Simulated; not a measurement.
**A decomposition energy, worked out: AlNi2**

All numbers below come from an electronic-structure code, DFT PBE, scalar-relativistic, plane waves, PAW. Settings: cutoff 420 eV, Γ-centred meshes spaced at most about 0.3 Å⁻¹, and about 0.25 Å⁻¹ or finer for metals (2π included), Gaussian smearing. Spin is collinear in cells that carry moments; the others ran without spin or lost their moments.

Formation energies are uncorrected and refer to the elements' standard structures at the same level.

Temperature and zero-point effects are left out. The magnetic state reached may not be the lowest.

A trial structure of AlNi2 (reached from: Te2W type (P-6m2); relaxed: space group P-6m2 (No. 187), a = 2.646 Å, c = 6.172 Å) has a formation energy of -0.098 eV/atom. At its composition the lowest mixture among the elements and 8 reference phases computed alike (others may be missing) consists of these:

| phase | source | ΔE_f (eV/atom) |
| --- | --- | --- |
| AlNi3 (Pm-3m) | Materials Project | -0.431 |
| Al3Ni5 (Cmmm) | Materials Project | -0.562 |

**Question.** Write the balanced decomposition and find its energy per atom, per formula unit and per mole of formula units.

**Answer.** Balancing Al and Ni gives 4 AlNi2 → AlNi3 + Al3Ni5. The left side holds 12 atoms, and the products take 4/12 (AlNi3) and 8/12 (Al3Ni5) of them. The mixture therefore lies at 4/12 × (-0.431) + 8/12 × (-0.562) = -0.518 eV/atom. The reaction energy is -0.518 − (-0.098) = -0.420 eV/atom. Times 3 atoms that is -1.260 eV per AlNi2, and times 96.485 it is -122 kJ per mole of AlNi2. Decomposition is downhill, so the trial structure is unstable against this mixture.
